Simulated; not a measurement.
Each is relaxed and computed with plane-wave PAW r²SCAN. Which is the only one with a gap?
(A) SiMo2C, P6_3/mmc (Si on 2d, Mo on 4f, C on 2a)
(B) SiGe, NiAs type
(C) CdSiN2, R-3m (Cd on 3a, Si on 3b, N on 6c)
(D) SiB6, R-3m (B on 18h, B on 18h, Si on 6c)

C, CdSiN2, R-3m (Cd on 3a, Si on 3b, N on 6c). CdSiN2: gap 1.56 eV (indirect); SiB6: metal; SiGe: metal; SiMo2C: metal. Constructed cells (a structure type filled with these elements, in neither database checked): SiGe, NiAs type. Typed or built starts, not in the databases checked: CdSiN2, R-3m (Cd on 3a, Si on 3b, N on 6c); SiB6, R-3m (B on 18h, B on 18h, Si on 6c); SiMo2C, P6_3/mmc (Si on 2d, Mo on 4f, C on 2a). All cells were relaxed under the symmetry of their starts (and spin orders); stability against distortions was not tested throughout. Rows with no word on spin ran without spin polarisation. Scalar-relativistic: spin–orbit coupling is off unless named, which matters more the heavier the elements.

Potentials: the earlier of the program's two PAW sets. The files were generated under PBE; for other functionals the program regenerates the frozen cores, and for LDA and PBEsol the local potential too.
